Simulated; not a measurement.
GaN:
```xyz
2
Lattice="0.0000 2.2492 2.2492 2.2492 0.0000 2.2492 2.2492 2.2492 0.0000" Properties=species:S:1:pos:R:3 pbc="T T T"
Ga     0.0000     0.0000     0.0000
N      1.1246     1.1246     1.1246
```

Relaxed with PBEsol. Special points in fractions of this cell's reciprocal vectors: Γ (0.000, 0.000, 0.000); X (0.500, 0.000, 0.500); U (0.625, 0.250, 0.625); K (0.375, 0.375, 0.750); L (0.500, 0.500, 0.500); W (0.500, 0.250, 0.750).

**Question.** List the band energies nearest the valence-band maximum at these points for the unnamed program at the PBEsol level (PAW).

**Answer.** In eV from the valence-band maximum; about four levels below and three above (degenerate sets whole), none deeper than 8.9 eV; … stands for higher levels left out; points with the same levels are listed once.

```csv
k,below,above
Γ,0.00 0.00 0.00,1.70 …
X,-6.20 -2.75 -2.75,3.22 6.59 …
U,-5.94 -4.34 -2.21,4.88 7.85 …
L,-7.14 -0.98 -0.98,4.59 8.65 …
W,-5.76 -3.77 -3.72,6.13 8.41 …
```

Space group F-43m (zinc blende). Symmetry was held in the PBEsol relaxation. Spin–orbit coupling is left out wherever it is not named.

Potentials: the earlier of the program's two PAW sets. The files were generated under PBE; for other functionals the program regenerates the frozen cores, and for LDA and PBEsol the local potential too.
